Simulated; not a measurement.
KTaO3:
```cif
data_KO3Ta
_chemical_formula_sum 'K1 Ta1 O3'
_space_group_name_H-M_alt 'P 1'
_space_group_IT_number 1
_cell_length_a 3.98413
_cell_length_b 3.98413
_cell_length_c 3.98413
_cell_angle_alpha 90.000
_cell_angle_beta 90.000
_cell_angle_gamma 90.000
loop_
_space_group_symop_operation_xyz
  'x, y, z'
loop_
_atom_site_label
_atom_site_type_symbol
_atom_site_fract_x
_atom_site_fract_y
_atom_site_fract_z
_atom_site_occupancy
K1 K 0.50000 0.50000 0.50000 1
Ta1 Ta 0.00000 0.00000 0.00000 1
O1 O 0.00000 0.50000 0.00000 1
O2 O 0.50000 0.00000 0.00000 1
O3 O 0.00000 0.00000 0.50000 1
```

Relaxed with PBEsol.

Question: Decompose the optical modes at the zone centre into irreducible representations, and say which are infrared and Raman allowed.

Answer: Point group m-3m: Γ_opt = 3T1u + T2u. Infrared: T1u. Raman: none.

Question: Assign frequencies (DFPT, DFT-PBEsol with PAW potentials; without the LO–TO term).

Answer: T1u 66, T1u 180, T2u 256, T1u 529 cm⁻¹.

Space group Pm-3m (cubic perovskite). The PBEsol relaxation kept the symmetry of its start; phonons on a q-mesh show no instability. The run is not spin-polarised. Scalar-relativistic: spin–orbit coupling is off unless named, which matters more the heavier the elements.

Potentials: the earlier of the program's two PAW sets. The files were generated under PBE; for other functionals the program regenerates the frozen cores, and for LDA and PBEsol the local potential too.
